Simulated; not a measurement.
According to LDA in a plane-wave PAW code, Pm in the dhcp (α-La type) structure (P6_3/mmc) relaxes to a = 3.419 Å, c = 11.049 Å. Pm on 2a has 12 nearest neighbours from 3.39 Å (cuboctahedral); Pm on 2c has 12 nearest neighbours from 3.39 Å (anticuboctahedral).

Electronic character: metallic (no gap). The magnetic state found is ferromagnetic.

The bulk modulus is 20.4 GPa.

The LDA relaxation kept the symmetry of its start. Magnetic state: ferromagnetic, the only order run, not a proven ground state. The volume lies over 15 % below that of the usual cell of this phase: another minimum, or an error of the functional. The 4f shell is in the valence, and the state reached may lie above the lowest one. No Hubbard U is applied. Axis ratios of metals converge slowly with the k-mesh, so a and c are less sure than the volume. Spin–orbit coupling is left out wherever it is not named.

Potentials: the later of the program's two PAW sets.
